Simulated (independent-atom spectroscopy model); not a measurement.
**EuGePd: calculated X-ray and electron spectroscopy data**

Density 8.261 g/cm³ (from a cell in the Crystallography Open Database); formula mass 331 g/mol; mass fractions Eu 45.9 %, Ge 21.9 %, Pd 32.1 %.

**Photon attenuation.** Mixture-rule values, computed from tabulated elemental coefficients (Elam et al. 2002): photoabsorption, coherent and incoherent scattering.

```
hν (keV)  μ/ρ (cm²/g)  half-value layer (mm)  photo (%)  coherent (%)  incoherent (%)
    8.89        222.3                0.00377       98.6           1.4             0.0
    49.7        12.27                 0.0684       96.3           2.7             0.9
   59.54        7.637                  0.110       95.2           3.3             1.5
      80        3.511                  0.239       92.4           4.4             3.3
     100        1.960                  0.428       88.9           5.3             5.8
   122.1        1.178                  0.712       84.4           6.2             9.3
   140.5       0.8339                   1.01       80.3           6.8            12.9
     150       0.7132                   1.18       78.0           7.1            14.9
     152       0.6913                   1.21       77.5           7.2            15.3
     356       0.1440                   5.83       35.2           7.0            57.8
```

**Photoelectron survey.** Peak areas are calculated for a homogeneous solid (computed cross sections, dipole angular factors, TPP-2M paths, tabulated binding energies of the elements, no chemical shifts). The TPP-2M gap parameter is set to 0, which shortens the paths if the solid is an insulator. Listed are full shells bound by more than 14 eV, with kinetic energy above 150 eV and area above 1 % of the strongest (a doublet is listed only if both partners pass the cuts on binding and kinetic energy, and then whole if its stronger partner passes 1 %); Auger lines and the 2s levels of N, O and F are left out, and shallow levels are bands in real solids.

Conditions: photon energy 1486.7 eV, 45° between source and analyser.

Peaks as binding energy (eV) (assignment, relative intensity): 22.0 (Eu 5p, 4.3), 29.2 (Ge 3d5/2, 5.1), 29.8 (Ge 3d3/2, 3.5), 32.0 (Eu 5s, 1.4), 50.9 (Pd 4p3/2, 6.8), 55.7 (Pd 4p1/2, 3.5), 87.1 (Pd 4s, 3.1), 120.8 (Ge 3p3/2, 12.9), 124.9 (Ge 3p1/2, 6.7), 127.7 (Eu 4d5/2, 31.7), 133.0 (Eu 4d3/2, 22.0), 180.1 (Ge 3s, 6.0), 257.0 (Eu 4p3/2, 18.3), 284.0 (Eu 4p1/2, 8.4), 335.2 (Pd 3d5/2, 46.9), 340.5 (Pd 3d3/2, 32.2), 360.0 (Eu 4s, 6.5), 532.3 (Pd 3p3/2, 31.7), 559.9 (Pd 3p1/2, 15.6), 671.6 (Pd 3s, 10.0), 1127.5 (Eu 3d5/2, 100.0), 1158.6 (Eu 3d3/2, 66.5), 1217.0 (Ge 2p3/2, 44.0), 1248.1 (Ge 2p1/2, 21.3).

**Electron-excited X-ray lines.** Simulated for a thin foil from relativistic binary-encounter-Bethe cross sections with tabulated yields, Coster-Kronig feeding and branching; no absorption or detector response. Only a fixed set of main lines is modelled (Kα, Kβ; from Sc Lℓ, Lη, Lα, Lβ1-4,6,15, Lγ1-3; from Gd Mα and Mβ, which are rough), and Siegbahn partners within 80 eV are merged at their weighted mean. Lines under 0.5 % are left out.

Conditions: 80 keV beam, spectrum up to 10 keV.

```tsv
energy (keV)	assignment	relative intensity
1.037	Ge Lℓ	4.9
1.068	Ge Lη	1.9
1.188	Ge Lα1,2	100.0
1.219	Ge Lβ1	42.2
1.291	Ge Lβ3,4	5.5
2.503	Pd Lℓ	3.6
2.660	Pd Lη	1.1
2.838	Pd Lα1,2	97.6
2.990	Pd Lβ1	36.1
3.062	Pd Lβ3,4	8.3
3.087	Pd Lβ6	0.68
3.172	Pd Lβ2,15	7.9
3.329	Pd Lγ1	3.0
3.553	Pd Lγ2,3	1.5
5.177	Eu Lℓ	3.3
5.817	Eu Lη	0.96
5.843	Eu Lα1,2	81.1
6.438	Eu Lβ4	5.3
6.457	Eu Lβ1	35.5
6.571	Eu Lβ3	7.6
6.617	Eu Lβ6	0.77
6.844	Eu Lβ2,15	13.6
7.484	Eu Lγ1	6.1
7.784	Eu Lγ2,3	3.1
9.876	Ge Kα1,2	66.3
```

**X-ray fluorescence.** Calculated with the Sherman equation for a thick sample under monochromatic light: primary fluorescence only, ideal detector. Only a fixed set of main lines is modelled (Kα, Kβ; from Sc Lℓ, Lη, Lα, Lβ1-4,6,15, Lγ1-3; from Gd Mα and Mβ, which are rough), and Siegbahn partners within 80 eV are merged at their weighted mean. Lines under 1 keV or 0.3 % are left out.

Conditions: 30 keV photons, incidence 60°, take-off 40° from the surface.

```csv
energy (keV),assignment,relative intensity,depth (μm)
2.838,"Pd Lα1,2",0.31,0.71
5.843,"Eu Lα1,2",1.0,2.5
6.457,Eu Lβ1,0.85,3.2
6.571,Eu Lβ3,0.32,3.4
9.876,"Ge Kα1,2",7.2,4.2
10.980,"Ge Kβ1,3",1.3,5.4
21.020,Pd Kα2,52.2,17
21.177,Pd Kα1,100.0,17
23.809,"Pd Kβ1,3",32.8,21
24.299,Pd Kβ2,5.7,22
```

The depth is the 1/e sampling depth of each line in this geometry.
